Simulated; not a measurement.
## BaP$_{2}$C$_{2}$: reading a single point

```yaml
crystal:
  lattice:
    - [0.00000, 3.71720, 0.00000]
    - [3.71720, 0.00000, 0.00000]
    - [1.85860, 1.85860, -5.92152]
  atoms:
    - { symbol: P, position: [0.35230, 0.35230, 0.29540] }
    - { symbol: P, position: [0.64770, 0.64770, 0.70460] }
    - { symbol: C, position: [0.75000, 0.25000, 0.50000] }
    - { symbol: C, position: [0.25000, 0.75000, 0.50000] }
    - { symbol: Ba, position: [0.00000, 0.00000, 0.00000] }
```

Level: PBE, no spin polarisation; 420 eV; 10×10×10 Γ-centred mesh; fermi-dirac occupations (width 0.1 eV); the program, fixed geometry.

Stress: The pressure is -4.2 GPa (compression positive), so with the atoms held at these fractions the cell would first shrink; the forces are large, so a full relaxation may end otherwise. The principal stresses -14.0, 0.7, 0.7 GPa differ, so its shape would change too.
Forces: The largest is on P1 (and as large on other atoms): 4.45 eV/Å, components (0.00, 0.00, -4.45). It makes 57° with the line to a nearest neighbour, C3 at 2.22 Å.
Relaxing would lower it.
Electronic structure: It is a metal, with about 2 states/eV a cell as the mean within 0.25 eV of the Fermi level.

Origin: a known structure type with other elements, at an estimated volume, so it need not be a known compound. Caveats: atoms or cell far from equilibrium.

Cost: the run behind this (5 atoms in its input) needed 37 s of wall time on one thread (processor not recorded). The program was a development build.
